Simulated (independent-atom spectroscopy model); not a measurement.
**Electron backscattering and penetration of NdGaCo₄**

Material: NdGaCo₄, density 8.446 g/cm³ (from a DFT-relaxed cell). Monte Carlo simulation with 6000 electron tracks, free-atom Dirac elastic cross sections and the Joy-Luo stopping power; no straggling, secondaries or channelling.

Beam tilt 0° from the normal.

| beam (keV) | backscatter coefficient | mean exit energy / beam energy | depth holding 99 % of tracks (nm) | median deposition depth (nm) | radius holding 90 % of exits (nm) |
| --- | --- | --- | --- | --- | --- |
| 7 | 0.34 | 0.71 | 200 | 62 | 110 |
| 30 | 0.35 | 0.72 | 2200 | 660 | 1200 |
| 50 | 0.34 | 0.71 | 5100 | 1500 | 2900 |

Run: 3.1 s of CPU time on 1 thread of Intel(R) Xeon(R) Processor @ 2.60GHz (shared host), peak memory 0.87 GiB.
